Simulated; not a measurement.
Input:

Relaxed TiSe₂ (CdI2 type):

```yaml
crystal:
  lattice:
    - [6.96207, 0.00000, 0.00000]
    - [-1.74052, 3.01467, 0.00000]
    - [0.00000, 0.00000, 5.87186]
  atoms:
    - { symbol: Ti, position: [0.00000, 0.00000, 0.00000] }
    - { symbol: Ti, position: [0.50000, 0.00000, 0.00000] }
    - { symbol: Se, position: [0.33333, 0.33333, 0.26465] }
    - { symbol: Se, position: [0.83333, 0.33333, 0.26465] }
    - { symbol: Se, position: [0.16667, 0.66667, 0.73535] }
    - { symbol: Se, position: [0.66667, 0.66667, 0.73535] }
```

In this cell atom 1 (Ti, nearest neighbour Se at 2.540 Å; its periodic images, 3.5 Å or more away, move with it) is moved by s along Cartesian x, unit vector (1.000, 0.000, 0.000); all other atoms and the cell stay fixed.

All values below come from PBE-D3(BJ) (plane waves to 420 eV, PAW, scalar-relativistic). k mesh 6×12×7 (Γ-centred), Fermi-Dirac smearing 0.05 eV. Energies are smeared free energies. With partly filled bands, energies and forces of such displacements shift with the k mesh and the smearing. TiSe2 is run without spin polarisation. TiSe2 was relaxed with its symmetry unable to fall. The zero of ΔE is the undisplaced structure.

The scan covers s from -0.250 to 0.250 Å in 11 points.

### Question
Is the energy the same for equal positive and negative displacements?

### Answer
Even: the same for both signs. With its periodic images moving along, the atom's site symmetry in this cell is 2/m.

### Question
What is the force constant k = d²E/ds² of this move at s = 0?

### Answer
7.43 eV/Å².

(A displaced cell: forces are minus the slopes of the energy, force constants its curvatures, and phonons follow from these.)
